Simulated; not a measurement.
YN:
```yaml
crystal:
  lattice:
    - [0.00000, 2.44787, 2.44787]
    - [2.44787, 0.00000, 2.44787]
    - [2.44787, 2.44787, 0.00000]
  atoms:
    - { symbol: Y, position: [0.00000, 0.00000, 0.00000] }
    - { symbol: N, position: [0.50000, 0.50000, 0.50000] }
```

This is the r²SCAN-relaxed structure.

Question: All from r²SCAN in a plane-wave PAW code, unless another level is named. Predict the Bader charges.

Answer: Y +1.97, N -1.97 e.

Space group Fm-3m (rock salt). The cell was relaxed with r²SCAN under the symmetry of its start. No spin polarisation was allowed.

Potentials: the later of the program's two PAW sets.
